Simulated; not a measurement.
Ta2CF2:
```xyz
5
Lattice="3.2070 0.0000 0.0000 -1.6035 2.7773 0.0000 0.0000 0.0000 36.0000" Properties=species:S:1:pos:R:3 pbc="T T F"
F      0.0000     1.8516    15.5114
Ta     1.6035     0.9258    16.9121
C      0.0000     0.0000    18.0000
Ta     0.0000     1.8516    19.0879
F      1.6035     0.9258    20.4886
```
Free-standing layer in the xy plane with vacuum along z and no interaction between images.

In-plane strain on the PBE-relaxed layer, atoms relaxed; PBE in a plane-wave PAW code. Strained cells keep their symmetry and size, so buckling under compression is not allowed; words on stability below refer to the unstrained layer.

```
strain x / y (%)  ΔE (meV/atom)  tension xx (N/m)  tension yy (N/m)  thickness (Å)  work function (eV)
----------------  -------------  ----------------  ----------------  -------------  ------------------
-4 / -4                    42.3            -10.36            -10.36           5.21                3.90
-2 / -2                     [?]               [?]               [?]            [?]                 [?]
-1 / 0                      0.9             -1.63             -0.68           5.00                3.86
0 / 0                       0.0             -0.01             -0.01           4.98                3.86
1 / 0                       [?]               [?]               [?]            [?]                 [?]
2 / 2                       8.2              3.34              3.34           4.86                3.87
4 / 4                      27.0              4.61              4.61           4.74                3.87
```

Fill in the missing entries.


- -2 / -2, ΔE (meV/atom): 10.2
- -2 / -2, tension xx (N/m): -4.75
- -2 / -2, tension yy (N/m): -4.75
- -2 / -2, thickness (Å): 5.09
- -2 / -2, work function (eV): 3.86
- 1 / 0, ΔE (meV/atom): 0.8
- 1 / 0, tension xx (N/m): 1.38
- 1 / 0, tension yy (N/m): 0.65
- 1 / 0, thickness (Å): 4.95
- 1 / 0, work function (eV): 3.87

Space group P-3m1 (M2XT2 MXene (fcc sites)-type). The layer was typed in or built on a layer type; whether it exists free-standing was not checked. Symmetry was held in the PBE relaxation; its stability against distortions is not shown here. The run is not spin-polarised. Scalar-relativistic: spin–orbit coupling is off unless named, which matters more the heavier the elements.

Potentials: the later of the program's two PAW sets.
